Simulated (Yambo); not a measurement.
Yambo run on K₂Te (anti-fluorite, space group Fm-3m, No. 225). The wavefunctions are PBE (stringent potentials; pw.x of Quantum ESPRESSO, ONCV potentials, scalar-relativistic) ones on a 2×2×2 mesh (21 occupied bands); a = b = c = 5.720 Å, α = β = γ = 60.00°.

Yambo input:

```
rim_cut
gw0
dyson
el_el_corr
HF_and_locXC
ppa
em1d
RandQpts= 1000000
RandGvec= 1 Ry
EXXRLvcs= 106.6 Ry
VXCRLvcs= 426.4 Ry
Chimod= "HARTREE"
% BndsRnXp
 5 | 373 |
%
NGsBlkXp= 7 Ry
% LongDrXp
 1.0 | 1.0 | 1.0 |
%
PPAPntXp= 27.2114 eV
% GbndRnge
 1 | 373 |
%
GTermKind= "BG"
DysSolver= "n"
ExtendOut
% QPkrange
 1 | 1 | 21 | 22 |
 2 | 2 | 21 | 21 |
%
```

k points by index: 1 = Γ, 2 = L.

Resulting energies as the program prints them:

```
#    K-point    Band    Eo [eV]    E [eV]    E-Eo [eV]    Vxc [eV]    Vnlxc [eV]    Sc|Eo [eV]    Sc|E [eV]    dSc/dw|Eo [eV]    Re(Z)    Im(Z)
#
    1    21    -0.063560    -1.359992    -1.296433    -11.21559    -13.76934    0.942669    1.257317    -6.603630    0.804710    -0.001642
    1    22    2.262443    2.412403    0.149960    -6.362087    -3.113281    -3.070127    -3.098846    -5.206222    0.839399    -0.001463
    2    21    0.000000    -1.295037    -1.295037    -11.40084    -13.97377    0.962971    1.277895    -6.616542    0.804403    -0.001634
```
(The two width columns are left out.) Convergence of these settings isn't established.

Spin-orbit coupling is not included.

Geometry relaxed with PBEsol.
